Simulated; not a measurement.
MoN:
```xyz
2
Lattice="0.0000 2.1674 2.1674 2.1674 0.0000 2.1674 2.1674 2.1674 0.0000" Properties=species:S:1:pos:R:3 pbc="T T T"
Mo     0.0000     0.0000     0.0000
N      2.1674     2.1674     2.1674
```

Relaxed with PBE. Special points in fractions of this cell's reciprocal vectors: Γ (0.000, 0.000, 0.000); X (0.500, 0.000, 0.500); U (0.625, 0.250, 0.625); K (0.375, 0.375, 0.750); L (0.500, 0.500, 0.500); W (0.500, 0.250, 0.750).

Problem. List the band energies nearest the Fermi level at these points for plane-wave PAW PBE with spin–orbit coupling.

Solution. In eV from the Fermi level; about four levels below and three above (degenerate sets whole), none deeper than 8.9 eV; … stands for higher levels left out; points with the same levels are listed once.

| k | below | above |
|---|---|---|
| Γ | -1.15 -1.15 -1.15 -1.15 | … |
| X | -4.22 -4.22 -4.10 -4.10 | 0.37 0.37 1.40 1.40 |
| U | -5.94 -5.94 -2.35 -2.35 | 0.80 0.80 1.25 1.25 |
| L | -7.40 -7.40 -7.37 -7.37 | 0.36 0.36 0.38 0.38 |
| W | -0.68 -0.68 -0.63 -0.63 | 1.47 1.47 2.38 2.38 |

Space group Fm-3m (rock salt). The start of the workflow was typed in or built on a structure type; the Crystallography Open Database copy checked does not list it. COD files the formula under space group No. 186, so this cell is another polymorph or a model. Its standing as an ambient phase is unchecked. Symmetry was held in the PBE relaxation; whether a distortion lowers the energy is not shown. The workflow began spin-polarised and lost its moments.

Potentials: the earlier of the program's two PAW sets.
